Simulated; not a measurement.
One crystal and one scan (frozen-phonon scan) at two levels, PBE (plane waves to 420 eV, PAW, scalar-relativistic) and LDA (plane waves to 420 eV, PAW, scalar-relativistic), each from its own relaxed cell and on its own mesh. The cell shown is that of PBE.

Relaxed PtAs$_{2}$ (space group Pa-3):

```xyz
12
Lattice="6.0584 0.0000 0.0000 0.0000 6.0584 0.0000 0.0000 0.0000 6.0584" Properties=species:S:1:pos:R:3 pbc="T T T"
As     2.3228     2.3228     2.3228
As     3.7357     3.7357     3.7357
As     0.7065     3.7357     5.3520
As     5.3520     2.3228     0.7065
As     5.3520     0.7065     3.7357
As     0.7065     5.3520     2.3228
As     3.7357     5.3520     0.7065
As     2.3228     0.7065     5.3520
Pt     0.0000     0.0000     0.0000
Pt     3.0292     0.0000     3.0292
Pt     3.0292     3.0292     0.0000
Pt     0.0000     3.0292     3.0292
```

The atoms are displaced by Q × the pattern below (from a DFPT mode at Γ, largest move 1; Q in Å), at fixed cell. It is one choice among 3 degenerate patterns.

```tsv
atom	x	y	z
As1	0.002	0.040	0.217
As2	0.002	0.040	0.217
As3	0.002	0.040	-0.217
As4	0.002	0.040	-0.217
As5	-0.002	0.040	0.217
As6	-0.002	0.040	0.217
As7	-0.002	0.040	-0.217
As8	-0.002	0.040	-0.217
Pt9	0.126	-0.031	0.992
Pt10	0.126	-0.031	-0.992
Pt11	-0.126	-0.031	0.992
Pt12	-0.126	-0.031	-0.992
```

PtAs2 is run without spin polarisation. PtAs2 was relaxed with its symmetry unable to fall. Spin-orbit coupling is left out, though Pt is heavy. As the smearing reaches across the gap at some points, energies and forces of such displacements shift with the k mesh and the smearing. Percentages come from the unrounded values.

Results of PBE:

```
Property                                                                                                                                           Value
----------------------------------------------------------------------------------------  --------------------------------------------------------------
Lattice constant a (Å)                                                                                                                             6.058
Harmonic wavenumber from the curvature (finite differences) (cm⁻¹ (negative: imaginary))                                                             142
Shape of the curve                                                                        a single well with its minimum at or next to zero displacement
```

Q: Estimate the LDA values.

A: 
```json
[
 {"quantity": "Lattice constant a (Å)", "LDA": "5.943", "PBE − LDA": "+0.115 (+1.9 %)"},
 {"quantity": "Harmonic wavenumber from the curvature (finite differences) (cm⁻¹ (negative: imaginary))", "LDA": "154", "PBE − LDA": "-12 (-7 %)"}
]
```

PBE gives the higher value for: lattice constant a. PBE gives the lower value for: harmonic wavenumber from the curvature. Both give the same shape of the curve: a single well with its minimum at or next to zero displacement.

(A displaced cell: forces are minus the slopes of the energy, force constants its curvatures, and phonons follow from these.)
